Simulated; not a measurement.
Here is the system:

BaO:
```xyz
2
Lattice="0.0000 2.7867 2.7867 2.7867 0.0000 2.7867 2.7867 2.7867 0.0000" Properties=species:S:1:pos:R:3 pbc="T T T"
Ba     0.0000     0.0000     0.0000
O      2.7867     2.7867     2.7867
```

This is the PBE-relaxed structure.

Task: All from plane-wave PAW PBE, unless another level is named. Estimate the static dielectric constant ε0 (ions relaxed, cell fixed).

Result: 122.

Task: What about the Bader charges?

Result: Ba +1.43, O -1.43 e.

Space group Fm-3m (rock salt). The cell was relaxed with PBE under the symmetry of its start; phonons on a q-mesh show no instability. Spin–orbit coupling is left out wherever it is not named.

Potentials: the later of the program's two PAW sets.
